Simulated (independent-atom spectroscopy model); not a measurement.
**Electron backscattering and penetration of Zr₃Al₂**

Material: Zr₃Al₂, density 5.319 g/cm³ (from a DFT-relaxed cell). Simulated by single-scattering Monte Carlo in a thick homogeneous target (6000 tracks per energy, so values carry statistical noise): Dirac partial-wave elastic cross sections of free atoms and continuous slowing down by the Joy-Luo formula, without straggling or secondary electrons. Tracks are followed down to 3 % of the beam energy or 100 eV, whichever is larger.

Input settings:

```yaml
task: "sem"
elements: ["Zr", "Al"]
counts: [3, 2]
density: 5.319   # g/cm^3
beam_energy: [5, 15, 25]   # keV
tilt: 45   # deg
```

Beam tilt 45° from the normal.

| beam (keV) | backscatter coefficient | mean exit energy / beam energy | depth holding 99 % of tracks (nm) | median deposition depth (nm) | radius holding 90 % of exits (nm) |
| --- | --- | --- | --- | --- | --- |
| 5 | 0.43 | 0.73 | 180 | 47 | 110 |
| 15 | 0.44 | 0.75 | 1000 | 290 | 600 |
| 25 | 0.43 | 0.75 | 2400 | 680 | 1400 |

Run: 1.7 s of CPU time on 1 thread of Intel(R) Xeon(R) Processor @ 2.60GHz (shared host), peak memory 0.87 GiB.
